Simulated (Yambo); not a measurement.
Yambo run on Ca3PN (anti-perovskite, space group Pm-3m, No. 221). The wavefunctions are LDA (Quantum ESPRESSO, PseudoDojo norm-conserving, 84 Ry, without SOC) ones on a 4×4×4 mesh (20 occupied bands); a = 4.7117 Å, b = 4.7117 Å, c = 4.7117 Å, α = 90.00°, β = 90.00°, γ = 90.00°.

Yambo input:

```
rim_cut
gw0
dyson
el_el_corr
HF_and_locXC
ppa
em1d
RandQpts= 1000000
RandGvec= 1 Ry
EXXRLvcs= 84 Ry
VXCRLvcs= 336 Ry
Chimod= "HARTREE"
% BndsRnXp
 1 | 119 |
%
NGsBlkXp= 2 Ry
% LongDrXp
 1.0 | 1.0 | 1.0 |
%
PPAPntXp= 27.2114 eV
% GbndRnge
 1 | 119 |
%
GTermKind= "BG"
DysSolver= "n"
ExtendOut
% QPkrange
 1 | 1 | 20 | 21 |
%
```

k points by index: 1 = Γ.

The o-*.qp file then holds:

```
#    K-point    Band    Eo [eV]    E [eV]    E-Eo [eV]    Vxc [eV]    Vnlxc [eV]    Sc|Eo [eV]    Sc|E [eV]    dSc/dw|Eo [eV]    Re(Z)    Im(Z)
#
    1    20    0.000000    -0.086346    -0.086346    -14.06659    -16.43941    2.261578    2.286475    -7.836235    0.776408    -0.001624
    1    21    0.715679    1.351651    0.635972    -10.11840    -5.324112    -4.003419    -4.158315    -6.626028    0.804178    -0.001478
```
(The two width columns are left out.) Convergence of these settings isn't established.

Geometry of the Materials Project entry, not relaxed at this level.
